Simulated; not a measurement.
TiO:
```yaml
crystal:
  lattice:
    - [0.00000, 2.14048, 2.14048]
    - [2.14048, 0.00000, 2.14048]
    - [2.14048, 2.14048, 0.00000]
  atoms:
    - { symbol: Ti, position: [0.00000, 0.00000, 0.00000] }
    - { symbol: O, position: [0.50000, 0.50000, 0.50000] }
```

Relaxed with PBE. Special points in fractions of this cell's reciprocal vectors: Γ (0.000, 0.000, 0.000); X (0.500, 0.000, 0.500); U (0.625, 0.250, 0.625); K (0.375, 0.375, 0.750); L (0.500, 0.500, 0.500); W (0.500, 0.250, 0.750).

### Question
List the band energies nearest the Fermi level at these points for DFT-PBE with PAW potentials.

### Answer
In eV from the Fermi level; about four levels below and three above (degenerate sets whole), none deeper than 8.9 eV; … stands for higher levels left out; points with the same levels are listed once.

```csv
k,below,above
Γ,-5.66 -5.66 -5.66 -1.02 -1.02 -1.02,…
X,-8.12 -6.40 -6.40 -3.49,1.33 1.79 …
U,-7.97 -7.96 -7.08 -1.57,1.31 1.54 2.05
L,-7.72 -7.72,0.84 1.11 1.11
W,-7.71 -7.71 -0.28 -0.28,1.71 1.95 …
```

Space group Fm-3m (rock salt). The workflow started from an entry of the Crystallography Open Database (COD), which files this formula under 2 space groups. Its standing as an ambient phase is unchecked. Symmetry was held in the PBE relaxation; whether a distortion lowers the energy is not shown. The run is not spin-polarised. Without spin polarisation and U, an open-shell compound can come out a false metal.

Potentials: the later of the program's two PAW sets.
